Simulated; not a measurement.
Task: Each is relaxed and computed with PBEsol in a plane-wave PAW code. Which is the only metal?
A. CoGe, rock salt
B. SiGe, wurtzite
C. GeSe2, I-42d (Ge on 4a, Se on 8d)
D. NaH, rock salt

Result: A, CoGe, rock salt. CoGe: metal; GeSe2: gap 1.34 eV (indirect); SiGe: gap 0.35 eV (indirect); NaH: gap 3.61 eV (indirect). Constructed cells (a structure type filled with these elements, in neither database checked): CoGe, rock salt. Standing as an ambient phase not checked: GeSe2, I-42d (Ge on 4a, Se on 8d); SiGe, wurtzite. Began spin-polarised and lost the moments: CoGe, rock salt. Unstable at this level: CoGe, rock salt. All cells were relaxed under the symmetry of their starts (and spin orders); stability against distortions was not tested throughout. Spin–orbit coupling is left out wherever it is not named.

Potentials: the later of the program's two PAW sets.
